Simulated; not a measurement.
With LDA in a plane-wave PAW code, TaP in the tetragonal phase (I4_1md; Ta on 4a, P on 4a) relaxes to a = 3.291 Å, c = 11.207 Å. P has 6 nearest neighbours from 2.49 Å (trigonal prismatic). Against the elements it lies at -1.05 eV/atom, with no fitted shifts.

Electronic character: no gap, with almost no states at the Fermi level (zero-gap or semimetallic).

The bulk modulus is 225 GPa. The highest mode at Γ lies at 415 cm⁻¹.

The workflow started from a Materials Project entry (that database holds measured and hypothetical structures alike); the Crystallography Open Database copy checked does not list it. COD files the formula under space group No. 141, so this cell is another polymorph or a model. Its standing as an ambient phase is unchecked. The LDA relaxation kept the symmetry of its start; of distortions, only those at the zone centre were tested. The run is not spin-polarised. A small band overlap can be real or an error of a semilocal functional. As this level gives no gap, phonon frequencies hold no LO–TO term and depend on the k-mesh and smearing (Fermi–Dirac, 0.1 eV here). The references are the lowest solids computed at this level, not always the standard phases. Spin–orbit coupling is left out wherever it is not named.

Potentials: the earlier of the program's two PAW sets. The files were generated under PBE; for other functionals the program regenerates the frozen cores, and for LDA and PBEsol the local potential too.
